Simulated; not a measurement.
Input:

Input:
```yaml
crystal:
  lattice:
    - [2.2596674062, 0.0, 0.0]
    - [-1.1298337031, 1.9569293779, 0.0]
    - [0.0, 0.0, 3.5530827319]
  atoms:
    - { symbol: Be, position: [0.3333333333, 0.6666666667, 0.75] }
    - { symbol: Be, position: [0.6666666667, 0.3333333333, 0.25] }
kpoints:
  mp_grid: { grid: [21, 21, 12] }
hamiltonian:
  xc: r2scan
  dispersion: d4
  pseudopotentials: { kind: paw }
scf:
  occupations: { method: gaussian, width: 0.1 }
relax:
  f_tol: 0.01
  max_steps: 60
  cell: { stress_tol: 0.03 }
output: { eigenvalues: true }
```

Output (shortened):

```
Pseudopotential: Be, paw, valence charge 2
Functional definition: r2SCAN
Crystal: 2 atoms, lattice volume = 15.712 Å³
Basis set: ecut = 500 eV, 391 PW (Γ), exchange–correlation on 72×72×108 points (64 copies of the dense FFT grid, shifted against one another)
Bands: 6, of which v1, the nominal top of the filled ones, is band 2 counted from 1 (1 counted from 0)
Symmetry: 24 space group operations
Space group: P63/mmc (ITA 194), of the structure as read, at distance tolerance 2.5e-5 Å
k-points: 336 of 5292
SCF iter   1: F=—  HF=-186.748495 eV  |F-HF|=—  |Δ(HF+E_count)|=         —  Δρ=3.77e-3  dr2=1.66e-3  dr2_τ=5.87e-2  ethr=1.77e-3  ⟨swp⟩=5.5  Hψ=18388  notcnv=0
preconditioner: auto → none
SCF iter   2: F=—  HF=-186.759298 eV  |F-HF|=—  |Δ(HF+E_count)|=   1.08e-2  Δρ=3.59e-3  dr2=1.56e-3  dr2_τ=5.68e-6  ethr=4.15e-5  ⟨swp⟩=2.0  Hψ=6718  notcnv=0  defer=2
SCF iter   3: F=—  HF=-186.759134 eV  |F-HF|=—  |Δ(HF+E_count)|=   1.65e-4  Δρ=7.93e-4  dr2=7.05e-5  dr2_τ=7.86e-6  ethr=3.90e-5  ⟨swp⟩=1.0  Hψ=2014  notcnv=0  defer=2
SCF iter   4: F=—  HF=-186.759129 eV  |F-HF|=—  |Δ(HF+E_count)|=   4.63e-6  Δρ=6.01e-4  dr2=4.48e-5  dr2_τ=1.28e-6  ethr=1.76e-6  ⟨swp⟩=1.1  Hψ=2051  notcnv=0  defer=2
SCF iter   5: F=—  HF=-186.759121 eV  |F-HF|=—  |Δ(HF+E_count)|=   8.43e-6  Δρ=1.43e-4  dr2=2.58e-6  dr2_τ=1.62e-8  ethr=1.12e-6  ⟨swp⟩=1.0  Hψ=2014  notcnv=0  defer=2
SCF iter   6: F=-186.759120 eV  HF=-186.759120 eV  |F-HF|=7.88e-9  |Δ(HF+E_count)|=   6.16e-7  Δρ=1.77e-5  dr2=3.98e-8  dr2_τ=4.78e-10  ethr=2.50e-9  ⟨swp⟩=3.0  Hψ=6405  notcnv=0
SCF 1 converged in 6 iterations: F = -186.759120 eV  dr2 = 3.98e-8
relax step   1: F+E_penalty+E_count = -186.75911995 eV  Δ(F+E_penalty+E_count) = +0.000e0 eV  max|allowed force component| = 3.238e-16 eV/Å  Δτ_max = 0.0000 Å  P = -0.009 GPa  Ω = 15.712 Å³  (6 SCF iters, dr2 threshold 1.00e-7 eV, accepted)
Crystal: 2 atoms, lattice volume = 15.707 Å³
iter 1 solved again at ethr=1.79e-7 eV; its pass at ethr=3.10e-3 eV (dr2=7.17e-6 eV) is discarded
SCF iter   1: F=—  HF=-186.759315 eV  |F-HF|=—  |Δ(HF+E_count)|=         —  Δρ=2.50e-4  dr2=6.84e-6  dr2_τ=1.43e-7  ethr=1.79e-7  ⟨swp⟩=2.7  Hψ=19863  notcnv=0
preconditioner: auto → none
SCF iter   2: F=—  HF=-186.759314 eV  |F-HF|=—  |Δ(HF+E_count)|=   2.73e-7  Δρ=1.22e-4  dr2=1.61e-6  dr2_τ=4.81e-9  ethr=1.71e-7  ⟨swp⟩=1.0  Hψ=2016  notcnv=0
SCF iter   3: F=-186.759315 eV  HF=-186.759315 eV  |F-HF|=5.98e-10  |Δ(HF+E_count)|=   1.21e-7  Δρ=3.49e-6  dr2=9.31e-10  dr2_τ=9.64e-12  ethr=5.00e-9  ⟨swp⟩=3.0  Hψ=6371  notcnv=0
SCF 2 converged in 3 iterations: F = -186.759315 eV  dr2 = 9.31e-10
relax step   2: F+E_penalty+E_count = -186.75931456 eV  Δ(F+E_penalty+E_count) = -1.946e-4 eV  max|allowed force component| = 1.665e-16 eV/Å  Δτ_max = 0.0000 Å  P = -0.016 GPa  Ω = 15.707 Å³  energy of the carried Pulay correction = +3.644e-8 eV  (3 SCF …
Crystal: 2 atoms, lattice volume = 15.707 Å³
iter 1 solved again at ethr=2.50e-9 eV; its pass at ethr=3.10e-3 eV (dr2=1.00e-7 eV) is discarded
SCF iter   1: F=—  HF=-186.759315 eV  |F-HF|=—  |Δ(HF+E_count)|=         —  Δρ=3.46e-6  dr2=9.12e-10  dr2_τ=1.14e-11  ethr=2.50e-9  ⟨swp⟩=3.1  Hψ=24556  notcnv=0
preconditioner: auto → none
SCF iter   2: F=—  HF=-186.759315 eV  |F-HF|=—  |Δ(HF+E_count)|=  2.62e-10  Δρ=1.79e-6  dr2=2.39e-10  dr2_τ=1.35e-12  ethr=2.28e-11  ⟨swp⟩=1.3  Hψ=2141  notcnv=0
SCF iter   3: F=-186.759315 eV  HF=-186.759315 eV  |F-HF|=8.53e-14  |Δ(HF+E_count)|=  1.42e-10  Δρ=4.98e-8  dr2=2.87e-13  dr2_τ=3.15e-15  ethr=1.00e-12  ⟨swp⟩=3.9  Hψ=7375  notcnv=0
SCF 3 converged in 3 iterations: F = -186.759315 eV  dr2 = 2.87e-13
relax step   3: F+E_penalty+E_count = -186.75931455 eV  Δ(F+E_penalty+E_count) = +5.349e-9 eV  max|allowed force component| = 1.573e-16 eV/Å  Δτ_max = 0.0000 Å  P = -0.016 GPa  Ω = 15.707 Å³  stress off target by 2.11e-2 GPa  SCF on the basis re-selected at …
basis re-selected at this cell: Δ(F+E_penalty+E_count) = +5.349e-9 eV, ΔP =  0.000 GPa vs the last step
the relaxation is at rest under the 24 symmetry operations that the run kept from its start: a minimum is not shown …
SCF converged after 3 iterations
Stability not checked: this state was not tested for a lower state beside it, because too few of the mixer's solves of this state at the end of the SCF gave a …
Free energy (F): -186.759315 eV
Harris-Foulkes:  -186.759315 eV  (|F-HF|=8.53e-14)
Internal energy: -186.757806 eV  (E = F + TS)
E sigma→0 (E₀):  -186.758560 eV
Entropy (-TS):   -0.001508 eV (-0.754 meV/atom)
Fermi energy:    8.337228 eV
--- Per-component energies (eV) ---
  E_band       = 11.321675
  E_kinetic    = 41.993715
  E_local      = 6.373010  (includes V_loc(G=0)·N_el)
  E_nonlocal   = 8.456010
  E_hartree    = 0.091337
  E_xc         = -38.051377
  E_vxc        = -44.774318  (∫ρ·V_xc dr)
  E_paw        = -121.830150  (= ΣΔE_a)
  E_vpaw       = -2.676276  (= ΣTr[D̂ρ^β])
  E_aug_tail   = -0.000001  (compensation charges beyond the density's cutoff)
  E_vtau       = 1.766860  (kinetic-family band-sum trace: ∫τ·v_τ [+ j·A + Jᵃ·Aᵃ] dr)
  E_ewald      = -83.676617
  E_disp       = -0.089679  (pairwise vdW)
  E_core_change = -0.024054  (= ΣΔE_core)
  E_smearing   = -0.001508  (= −TS)
  E_closure    = 0.000000  (closes the sum)
  Σ components = -186.759315   (vs F -186.759315, Δ=0.00e0)
  [band-id]    e_kinetic+e_local+e_nonlocal+2·e_hartree+e_vxc+e_vpaw+e_augmentation_tail+e_vtau = 11.321675   (vs E_band 11.321675, Δ=-1.15e-7)
--- Forces (eV/Å), atoms counted from 1 ---
  atom   1  Be     0.00000000     0.00000000     0.00000000
  atom   2  Be     0.00000000     0.00000000     0.00000000
  max |Σ_I F_I| component: 3.70e-17 eV/Å
--- Stress (GPa, compression-positive) ---
       -0.021105       0.000000       0.000000
        0.000000      -0.021105       0.000000
        0.000000       0.000000      -0.007074
  P = ⅓ Tr σ = -0.0164 GPa (-0.164 kbar)
--- Band table (eV; the first three rows and the last of 336) ---
  k-point 0: bands = ["-3.9871", "3.4924", "9.3278", "25.7893", "25.7893", "28.8397"]
  k-point 1: bands = ["-3.9220", "3.0966", "9.8737", "25.8493", "25.8493", "28.8255"]
  k-point 2: bands = ["-3.7268", "2.1948", "11.2242", "26.0268", "26.0268", "28.7700"]
  k-point 335: bands = ["7.1298", "7.1298", "8.6060", "8.6060", "14.9882", "14.9882"]
--- Relaxed structure (2 steps of the walk, 2 accepted, 1 SCFs on fresh bases) ---
  F+E_penalty+E_count = -186.75931455 eV   max|allowed force component| = 1.573e-16 eV/Å   (the final SCF, on the basis selected at the relaxed cell)
  cell:  # Å, volume = 15.7072 Å³
    - [2.256537176524223, 0.0, 0.0]
    - [-1.1282685882621115, 1.9542185194539872, 0.0]
    - [0.0, 0.0, 3.56190422574714]
  atoms:
    - { symbol: Be, position: [0.3333333333333333, 0.6666666666666666, 0.75] }
    - { symbol: Be, position: [0.6666666666666666, 0.3333333333333333, 0.25] }
```

Cost: very roughly 17 core-seconds on shared cores.

Space group P6_3/mmc (hcp (Mg type)). Symmetry was held in the r²SCAN+D4 relaxation. The pairwise dispersion correction was not fitted to metals.

Potentials: the later of the program's two PAW sets.

The program is a plane-wave DFT code.
